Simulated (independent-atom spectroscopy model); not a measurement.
## Neutron scattering length density of Mn₄Co₄Si₃Ge

Material: Mn₄Co₄Si₃Ge, density 6.92 g/cm³ (from a DFT-relaxed cell). Calculated from tabulated bound coherent scattering lengths (real part) and cross sections, with absorption scaled as 1/v; nuclear scattering only.

Wavelength 1.798 Å.

```
Scattering length density                                : 1.06 × 10⁻⁶ Å⁻²
Critical q                                               : 0.00730 Å⁻¹
Absorption coefficient                                   : 1.39 cm⁻¹
Incoherent coefficient                                   : 0.143 cm⁻¹
N × coherent cross section (no crystal structure)        : 0.170 cm⁻¹
1/e length, absorption and incoherent                    : 6.51 mm
X-ray scattering length density at Cu Kα (rₑNΣf₁, Henke) : 51.8 × 10⁻⁶ Å⁻²
```
